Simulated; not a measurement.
HgBr2:
```
HgBr2
1.0
    2.54586    -3.51163     0.00000
    2.54586     3.51163     0.00000
    0.00000     0.00000    13.69096
Hg Br
2 4
Direct
  0.15626   0.84374   0.50390
  0.84374   0.15626   0.00390
  0.89321   0.10679   0.62330
  0.10679   0.89321   0.12330
  0.58001   0.41999   0.88480
  0.41999   0.58001   0.38480
```

Relaxed with PBE. Special points in fractions of this cell's reciprocal vectors: Γ (0.000, 0.000, 0.000); Y (-0.500, 0.500, 0.000); C0 (-0.381, 0.619, 0.000); Σ0 (0.381, 0.381, 0.000); Z (0.000, 0.000, 0.500); A0 (0.381, 0.381, 0.500); E0 (-0.381, 0.619, 0.500); T (-0.500, 0.500, 0.500); S (0.000, 0.500, 0.000); R (0.000, 0.500, 0.500).

Problem. List the band energies nearest the valence-band maximum at these points for the unnamed program at the PBE level (PAW).

Solution. In eV from the valence-band maximum; about four levels below and three above (degenerate sets whole), none deeper than 8.9 eV; points with the same levels are listed once.

| k | below | above |
|---|---|---|
| Γ | -0.21 -0.21 -0.16 -0.10 -0.01 | 2.69 3.35 5.14 |
| Y | -0.38 -0.22 -0.15 -0.13 | 3.33 3.39 5.63 |
| C0 | -0.35 -0.34 -0.24 -0.06 | 3.44 3.50 6.17 |
| Z | -0.18 -0.18 -0.02 -0.02 | 3.01 3.01 5.20 5.20 |
| A0 | -0.36 -0.36 -0.13 -0.13 | 3.47 3.47 6.21 6.21 |
| T | -0.29 -0.29 -0.15 -0.15 | 3.37 3.37 5.74 5.74 |
| S | -0.27 -0.15 -0.02 -0.01 | 3.26 3.45 5.53 |
| R | -0.25 -0.25 -0.01 -0.01 | 3.37 3.37 5.61 5.61 |

Space group Cmc2_1. The workflow started from an entry of the Crystallography Open Database (COD). Whether it is the stable phase at ambient conditions was not checked. The PBE relaxation kept the symmetry of its start; its stability against distortions is not shown here. The volume lies over 15 % above that of the usual cell of this phase: another minimum, or an error of the functional. A crystal of weakly bound molecules computed without a dispersion correction: the cell and the soft elastic constants depend strongly on that. Spin–orbit coupling is left out wherever it is not named.

Potentials: the later of the program's two PAW sets.
